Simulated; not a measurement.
Relaxed Ga₂O₃ (space group Cmcm):

```xyz
10
Lattice="1.3813 -4.5910 0.0000 1.3813 4.5910 0.0000 0.0000 0.0000 7.0524" Properties=species:S:1:pos:R:3 pbc="T T T"
Ga     1.3813     2.3082     1.7631
Ga     1.3813    -2.3082     5.2893
Ga     0.0000     0.0000     3.5262
Ga     0.0000     0.0000     0.0000
O      1.3813     1.2727     6.5300
O      1.3813    -1.2727     0.5223
O      1.3813    -1.2727     3.0039
O      1.3813     1.2727     4.0485
O      1.3813     3.6311     5.2893
O      1.3813    -3.6311     1.7631
```

This cell is a saddle point, not a minimum: it has unstable phonons at Γ. The eigenvector of one of them (imaginary frequency, 45i cm⁻¹) is frozen into it: atom i moves by Q times the vector below, so Q is the largest atomic displacement, in Å. The cell is held.

```tsv
atom	x	y	z
Ga3	0.807	0.000	0.000
Ga4	-0.807	0.000	0.000
O5	-1.000	0.000	0.000
O6	-1.000	0.000	0.000
O7	1.000	0.000	0.000
O8	1.000	0.000	0.000
```

Atoms not listed stay in place.

The numbers are results of LDA (plane waves to 420 eV, PAW, scalar-relativistic), not measurements. k mesh 12×12×5 (Γ-centred), fixed occupations. Compression counts positive. Ga2O3 was relaxed with its symmetry unable to fall. This structure of Ga2O3 comes from the Materials Project and wasn't matched to a measured cell, so whether it has been observed is unchecked; the measured ambient cells at hand have space group No. 12 or 33 or 167.

```csv
Q (Å),P (GPa)
-0.275,(withheld)
-0.229,1.88
-0.183,1.20
-0.138,(withheld)
-0.092,0.30
-0.046,0.08
0.000,0.00
0.046,0.08
0.092,0.30
0.138,(withheld)
0.183,1.20
0.229,1.88
0.275,(withheld)
```

What belongs in the gaps?


- -0.275, P (GPa): 2.72
- -0.138, P (GPa): 0.67
- 0.138, P (GPa): 0.67
- 0.275, P (GPa): 2.72

(A displaced cell: forces are minus the slopes of the energy, force constants its curvatures, and phonons follow from these.)
